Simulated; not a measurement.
## Data sheet: SiW$_{3}$ (DFT)

SiW3:
```yaml
crystal:
  lattice:
    - [0.00000, 3.09342, 3.09342]
    - [3.09342, 0.00000, 3.09342]
    - [3.09342, 3.09342, 0.00000]
  atoms:
    - { symbol: Si, position: [0.00000, 0.00000, 0.00000] }
    - { symbol: W, position: [0.50000, 0.50000, 0.50000] }
    - { symbol: W, position: [0.25000, 0.25000, 0.25000] }
    - { symbol: W, position: [0.75000, 0.75000, 0.75000] }
```

Space group Fm-3m (No. 225); conventional cell a = 6.1868 Å, b = 6.1868 Å, c = 6.1868 Å, α = 90.00°, β = 90.00°, γ = 90.00°.

Method: DFT-PBEsol with PAW potentials. The cell and atoms are relaxed at this level. Other levels are named where they apply.

**Cell and energy**

```json
{
  "volume_per_atom": "14.80 Å³",
  "density": "16.26 g/cm³",
  "Formation energy from the elements (no fitted shifts)": "0.14 eV/atom"
}
```

**Electronic structure**

```json
{
 "electronic_character": "metallic (no gap)",
 "Density of states at the Fermi level": "0.52 states/eV per atom (mean over ±0.08 eV)",
 "Gap with spin–orbit coupling": "none (metallic)"
}
```

**Mechanics**

```json
{
 "Bulk modulus (Birch–Murnaghan fit)": "284 GPa",
 "Pressure derivative B′": "4.3",
 "Elastic constants (relaxed ions, GPa)": "C11 = 315, C12 = 270, C44 = 137",
 "mechanical_stability": "stable (all eigenvalues of C positive)",
 "hill_bulk_and_shear_moduli": "285 and 68.2 GPa",
 "Young's modulus": "190 GPa",
 "Poisson's ratio": "0.39",
 "debye_temperature_from_the_elastic_constants": "281 K"
}
```

**Phonons**

```json
{
  "highest_zone_centre_frequency": "277 cm⁻¹",
  "zone_centre_stability": "no imaginary mode at Γ"
}
```

A made-up cell: these elements were put on the sites of a structure type; neither database checked (COD, Materials Project) lists it. Its standing as an ambient phase is unchecked. The cell was relaxed with PBEsol under the symmetry of its start. The run is not spin-polarised. As this level gives no gap, shear constants depend on the k-mesh and smearing (Fermi–Dirac, 0.1 eV here). As this level gives no gap, phonon frequencies hold no LO–TO term and depend on the k-mesh and smearing (Fermi–Dirac, 0.1 eV here). The references are the lowest solids computed at this level, not always the standard phases. Spin–orbit coupling is left out wherever it is not named.

Potentials: the earlier of the program's two PAW sets. The files were generated under PBE; for other functionals the program regenerates the frozen cores, and for LDA and PBEsol the local potential too.
